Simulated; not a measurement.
**CmTl₃ (AuCu3-type structure)**

Method: PBE+U (U_eff = 4 eV on Cm 5f), scalar-relativistic; collinear spin; PAW, 420 eV, 6×6×3 k-mesh, Gaussian smearing of 0.05 eV. The datasets are the program's generated set soft_2.

```yaml
crystal:
  lattice:
    - [4.84601, 0.00000, 0.00000]
    - [0.00000, 4.84601, 4.84601]
    - [0.00000, 0.00000, 9.69201]
  atoms:
    - { symbol: Cm, position: [0.00000, 0.00000, 0.00000] }
    - { symbol: Tl, position: [0.00000, 0.50000, 0.00000] }
    - { symbol: Tl, position: [0.50000, 0.50000, 0.75000] }
    - { symbol: Tl, position: [0.50000, 0.00000, 0.25000] }
    - { symbol: Cm, position: [0.00000, 0.00000, 0.50000] }
    - { symbol: Tl, position: [0.00000, 0.50000, 0.50000] }
    - { symbol: Tl, position: [0.50000, 0.50000, 0.25000] }
    - { symbol: Tl, position: [0.50000, 0.00000, 0.75000] }
```

The start was a prototype's sites filled with these elements, not a measured cell.

Magnetic state: antiferromagnetic, site spin moments Cm 7.15, -7.15 μB.

Path: Γ–X–M–Γ–R–X | R–M, with Γ = (0.000, 0.000, 0.000), X = (0.000, 0.500, 0.000), M = (0.500, 0.500, 0.000), R = (0.500, 1.000, 1.000) in reciprocal vectors of the calculation's cell.

The run's cell is 2 times the crystal's primitive cell, to hold the magnetic order, so the bands are folded.

Bands as a text map, energy in eV from the Fermi level (dashes), each leg drawn with the same width, + spin up, o spin down, # both:
```
  3.71 |    ### ### #    ###    ########    ####  #  
  3.43 | # #   #  ## # #  # # ##  ############### #  
  3.14 |#########  ########################## #######
  2.86 | ##   ###   ##### ###  ##### ####### ##   ###
  2.57 |################## ##########  #  #### ######
  2.29 |############  ############# ##############  #
  2.00 |#############################################
  1.71 |#### ##### ################### ##############
  1.43 |## ######    ########## ## ############    ##
  1.14 |  #   #     ##    #    ####  #    #   #   #  
  0.86 |###  # # #  ###   #  # ##     # ## #   # ####
  0.57 |  ### # # ###  ### ## ##      ####       #   
  0.29 |   ### # ###     ###     ## ##   ##### ###   
  0.00 |--#-###-#########--#---#---#------#---#-#-###
 -0.29 |##  ##    ######  # ### # #    #       #  ###
 -0.57 |  ## ######  ####  ## #### #      ##     ####
 -0.86 |  # # #### ##    ## # #  #################   
 -1.14 |###########     ######  ####### ####### #    
 -1.43 |       ###        ##  ##  #    #####   ##    
 -1.71 |    #     #      ##        #### #   ###      
 -2.00 |          #               ## # #      # #    
 -2.29 |   #       #     ##    #      ##       #     
 -2.57 |           #    #      ### #          ## #   
 -2.86 |  #         #   #  #    ### ##      ##  #    
 -3.14 |            ## #      #                  ##  
 -3.43 | #     #     ###    #       #      ###    ###
 -3.71 |#   ### #     #      #       #    #        ##
 -4.00 | ### #   #                 #          #      
        Γ      X      M      Γ      R      XR       M
```

Task: By these bands, is it a metal or an insulator, and if it has a gap, where are the band edges on this path?

Result: A metal: bands cross the Fermi level.

No spin–orbit coupling, a notable omission for heavy elements. The run wasn't fully tested for a lower electronic state. Site moments are of spin, integrated over atomic spheres.

Cost: the run behind this (8 atoms in its input, 2 SCF iterations) took 4.7 min of wall time on 2 threads (processor not recorded). The program was a development build.
